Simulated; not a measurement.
Zr (hcp (Mg type)), relaxed with LDA (plane waves, PAW): a = b = 3.143 Å, c = 5.092 Å, α = β = 90.00°, γ = 120.00°.

| Quantity | Value |
|---|---|
| B₀ by P(V) fit (GPa) | 101 |
| K_Hill (GPa) | 103 |
| G_Hill (GPa) | 21.9 |
| highest Γ mode, no LO–TO term (cm⁻¹) | 172 |
| Θ_D (K) | 214 |

### Question
The same phase is relaxed and computed with r²SCAN in the same code. What are the cell and these values now?

### Answer
a = 3.246 Å, b = 3.246 Å, c = 5.152 Å, α = 90.00°, β = 90.00°, γ = 120.00°.

- B₀ by P(V) fit (GPa) = 95.2
- K_Hill (GPa) = 94.9
- G_Hill (GPa) = 37.0
- highest Γ mode, no LO–TO term (cm⁻¹) = 149
- Θ_D (K) = 279

All cells were relaxed under the symmetry of their starts (and spin orders); stability against distortions was not tested throughout. Named crystals with no word on spin ran without spin polarisation. Spin–orbit coupling is left out wherever it is not named.

Potentials: the earlier of the program's two PAW sets. The files were generated under PBE; for other functionals the program regenerates the frozen cores, and for LDA and PBEsol the local potential too.

The program is a plane-wave DFT code.
